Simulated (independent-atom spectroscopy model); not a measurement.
**X-ray reflectivity of MoSe₂ / Au / CeO₂ / Al₂O₃**

Model calculation of the specular X-ray reflectivity by Parratt recursion with Névot-Croce roughness and Henke factors; no beam divergence or background; θ is the grazing angle of incidence, not 2θ. Photon energy 17479.3 eV; layers from the top.

```tsv
layer	density (g/cm³)	thickness (nm)	roughness of its top (nm)
MoSe₂	6.4	13.6	0.68
Au	17.28	9.41	0.85
CeO₂	7	2.7	0.36
Al₂O₃	3.95	substrate	0.2
```

```
θ (°)  log₁₀ R
 0.07    -0.02
 0.09    -0.03
 0.11    -0.04
 0.13    -0.06
 0.15    -0.10
 0.17    -0.21
 0.19    -0.59
 0.21    -0.39
 0.23    -0.34
 0.25    -0.57
 0.27    -1.11
 0.29    -1.49
 0.31    -1.79
 0.33    -2.12
 0.35    -1.87
 0.37    -1.88
 0.39    -2.22
 0.41    -2.60
 0.43    -2.43
 0.45    -2.40
 0.47    -2.73
 0.49    -3.66
 0.51    -3.49
 0.53    -3.16
 0.55    -3.38
 0.57    -3.44
 0.59    -3.04
 0.61    -2.92
 0.63    -3.13
 0.65    -3.71
 0.67    -3.87
 0.69    -3.60
 0.71    -3.75
 0.73    -4.06
 0.75    -3.75
 0.77    -3.54
 0.79    -3.63
 0.81    -3.94
 0.83    -4.09
 0.85    -4.01
 0.87    -4.11
 0.89    -4.46
 0.91    -4.56
 0.93    -4.37
 0.95    -4.38
 0.97    -4.62
 0.99    -4.84
 1.01    -4.81
 1.03    -4.85
 1.05    -5.10
 1.07    -5.51
 1.09    -5.58
 1.11    -5.47
 1.13    -5.53
 1.15    -5.73
 1.17    -5.84
 1.19    -5.68
 1.21    -5.54
 1.23    -5.53
 1.25    -5.59
```

The reflectivity stays below one half from 0.19° on. Away from its ends the grid shows 12 minima deeper than 0.02 in log₁₀ R, and log₁₀ R is -5.6 at 1.25°. Above the critical angle this step would barely resolve the fastest fringes.
